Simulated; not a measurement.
Input, command and steps of a relaxation.

```yaml
crystal:
  lattice:
    - [0.0, 4.3670799195, 4.3670799195]
    - [4.3670799195, 0.0, 4.3670799195]
    - [4.3670799195, 4.3670799195, 0.0]
  atoms:
    - { symbol: Sr, position: [0.125, 0.125, 0.125] }
    - { symbol: Sr, position: [0.625, 0.125, 0.125] }
    - { symbol: Sr, position: [0.125, 0.125, 0.625] }
    - { symbol: Sr, position: [0.125, 0.625, 0.125] }
    - { symbol: Ag, position: [0.5, 0.5, 0.5] }
    - { symbol: Ag, position: [0.75, 0.75, 0.75] }
basis:
  ecutwfc: 500
kpoints:
  mp_grid: { grid: [8, 8, 8] }
hamiltonian:
  xc: r2scan
scf:
  occupations: { method: gaussian, width: 0.1 }
output:
  forces: true
  stress: true
  eigenvalues: true
relax:
  adjacent_minimum: "off"
  f_tol: 0.01
  max_steps: 60
  cell: { stress_tol: 0.1 }
```

```bash
dft run input.yaml --threads 1 --pin off --max-ram 2560MiB --backend cpu --events-out ev --progress --plain --runs-dir out
```

Method: DFT r2SCAN, scalar-relativistic, plane waves, PAW.

Of 6 frames 6 are shown, positions in Å and forces in eV/Å; the SCF threshold varies from step to step. Steps run on the plane waves of an earlier cell, with a Pulay correction in the pressure. The basis is chosen afresh for the last frame, the zero of the energies, and at times for earlier ones too; energy and pressure can step there, also at an unchanged geometry. Here that happened at step 6 (-4 meV/atom, 0.0 GPa); frames between the last choice of the basis and such a step carry an error that grows, as the cell changes, to that size.

```xyz
6
Lattice="0.0000 4.3671 4.3671 4.3671 0.0000 4.3671 4.3671 4.3671 0.0000" Properties=species:S:1:pos:R:3:forces:R:3 pbc="T T T" step=1 free_energy_over_end_meV_per_atom=216.48 pressure_GPa=7.17
Sr    1.0918    1.0918    1.0918    0.0000    0.0000    0.0000
Sr    1.0918    3.2753    3.2753    0.0000    0.0000    0.0000
Sr    3.2753    3.2753    1.0918    0.0000    0.0000    0.0000
Sr    3.2753    1.0918    3.2753    0.0000    0.0000    0.0000
Ag    4.3671    4.3671    4.3671    0.0000    0.0000    0.0000
Ag    6.5506    6.5506    6.5506    0.0000    0.0000    0.0000
6
Lattice="0.0000 4.5800 4.5800 4.5800 0.0000 4.5800 4.5800 4.5800 0.0000" Properties=species:S:1:pos:R:3:forces:R:3 pbc="T T T" step=2 free_energy_over_end_meV_per_atom=85.16 pressure_GPa=3.26
Sr    1.1450    1.1450    1.1450    0.0000    0.0000    0.0000
Sr    1.1450    3.4350    3.4350    0.0000    0.0000    0.0000
Sr    3.4350    3.4350    1.1450    0.0000    0.0000    0.0000
Sr    3.4350    1.1450    3.4350    0.0000    0.0000    0.0000
Ag    4.5800    4.5800    4.5800    0.0000    0.0000    0.0000
Ag    6.8700    6.8700    6.8700    0.0000    0.0000    0.0000
6
Lattice="0.0000 4.7930 4.7930 4.7930 0.0000 4.7930 4.7930 4.7930 0.0000" Properties=species:S:1:pos:R:3:forces:R:3 pbc="T T T" step=3 free_energy_over_end_meV_per_atom=24.22 pressure_GPa=1.20
Sr    1.1983    1.1983    1.1983    0.0000    0.0000    0.0000
Sr    1.1983    3.5948    3.5948    0.0000    0.0000    0.0000
Sr    3.5948    3.5948    1.1983    0.0000    0.0000    0.0000
Sr    3.5948    1.1983    3.5948    0.0000    0.0000    0.0000
Ag    4.7930    4.7930    4.7930    0.0000    0.0000    0.0000
Ag    7.1896    7.1896    7.1896    0.0000    0.0000    0.0000
6
Lattice="0.0000 4.9362 4.9362 4.9362 0.0000 4.9362 4.9362 4.9362 0.0000" Properties=species:S:1:pos:R:3:forces:R:3 pbc="T T T" step=4 free_energy_over_end_meV_per_atom=8.02 pressure_GPa=0.45
Sr    1.2341    1.2341    1.2341    0.0000    0.0000    0.0000
Sr    1.2341    3.7022    3.7022    0.0000    0.0000    0.0000
Sr    3.7022    3.7022    1.2341    0.0000    0.0000    0.0000
Sr    3.7022    1.2341    3.7022    0.0000    0.0000    0.0000
Ag    4.9362    4.9362    4.9362    0.0000    0.0000    0.0000
Ag    7.4043    7.4043    7.4043    0.0000    0.0000    0.0000
6
Lattice="0.0000 5.0633 5.0633 5.0633 0.0000 5.0633 5.0633 5.0633 0.0000" Properties=species:S:1:pos:R:3:forces:R:3 pbc="T T T" step=5 free_energy_over_end_meV_per_atom=4.20 pressure_GPa=-0.01
Sr    1.2658    1.2658    1.2658    0.0000    0.0000    0.0000
Sr    1.2658    3.7975    3.7975    0.0000    0.0000    0.0000
Sr    3.7975    3.7975    1.2658    0.0000    0.0000    0.0000
Sr    3.7975    1.2658    3.7975    0.0000    0.0000    0.0000
Ag    5.0633    5.0633    5.0633    0.0000    0.0000    0.0000
Ag    7.5950    7.5950    7.5950    0.0000    0.0000    0.0000
6
Lattice="0.0000 5.0633 5.0633 5.0633 0.0000 5.0633 5.0633 5.0633 0.0000" Properties=species:S:1:pos:R:3:forces:R:3 pbc="T T T" step=6 free_energy_over_end_meV_per_atom=0.00 pressure_GPa=0.02
Sr    1.2658    1.2658    1.2658    0.0000    0.0000    0.0000
Sr    1.2658    3.7975    3.7975    0.0000    0.0000    0.0000
Sr    3.7975    3.7975    1.2658    0.0000    0.0000    0.0000
Sr    3.7975    1.2658    3.7975    0.0000    0.0000    0.0000
Ag    5.0633    5.0633    5.0633    0.0000    0.0000    0.0000
Ag    7.5950    7.5950    7.5950    0.0000    0.0000    0.0000
```

The cell swells from 27.8 to 43.3 Å³ an atom. At the end the space group is Fd-3m (tolerance 0.05 Å).

Time: 3.9 min on 1 thread of Arm Neoverse V1 (shared host), peak memory 1.3 GiB.